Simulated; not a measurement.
Al2O3 in space group Pbcn (No. 60; Al on 8d, O on 8d, O on 4c) at seven volumes, PBEsol (plane waves, PAW), shape and atoms relaxed at each. One row is withheld.

| V (Å³/atom) | P (GPa) | gap on the k-mesh (eV) |
|---|---|---|
| 7.618 | 27.63 | 6.61 |
| 7.869 | 16.99 | 6.22 |
| 8.120 | ? | ? |
| 8.371 | -0.01 | 5.50 |
| 8.623 | -6.75 | 5.16 |
| 8.874 | -12.53 | 4.85 |
| 9.125 | -17.46 | 4.56 |

Fit the shown pressures and predict the withheld one.

P = (3/2)B₀(x^(7/2) − x^(5/2))[1 + (3/4)(B′ − 4)(x − 1)] with x = (V₀/V)^(2/3). Least squares on the six rows gives V₀ = 8.371 Å³/atom, B₀ = 242 GPa, B′ = 4.10. At V = 8.120, x = 1.0205 and P = 7.84 GPa. The run itself gave 7.85 GPa.

Do the same for the gap.

A parabola in y = ln(V/V₀) gives E_g = 5.50 + (-11.3)y + (5)y² eV; at y = -0.0304 that is 5.85 eV. The run gave 5.85 eV.

The workflow started from a Materials Project entry (that database holds measured and hypothetical structures alike); the Crystallography Open Database copy checked does not list it. It is not the phase usual at ambient conditions (space group No. 167). The PBEsol relaxation kept the symmetry of its start; its stability against distortions is not shown here.

Potentials: the later of the program's two PAW sets.
